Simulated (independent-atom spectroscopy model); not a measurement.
Calculated for a thin film: kinematic factor at the mean atomic weight, Rutherford cross section in the laboratory frame with L'Ecuyer screening, area = atoms × cross section. Energy loss, isotope splitting and nuclear resonances are left out, resolution is ideal, and atoms about as light as the ion give no peak. Conditions: 2.3 MeV ⁴He ions, scattering angle 120°.

Problem. Which composition gives this spectrum?

```csv
energy (keV),relative intensity
1066,5.9
2084,63.7
2131,100.0
```

In this model the signal per atom, relative to the largest, is 0.0147 for the peak at 1066, 0.637 for the peak at 2084, 1.00 for the peak at 2131.

A. Gd₃SbO₇
B. Gd₂Sb₂O₅
C. Gd₃SbO₃
D. GdSbO₄

Solution. D. Assignments: 1066 O, 2084 Sb, 2131 Gd. Intensity over signal per atom gives O 5.9/0.0147 ≈ 400, Sb 63.7/0.637 ≈ 100, Gd 100.0/1.00 ≈ 100, in the ratio 4 : 1 : 1.
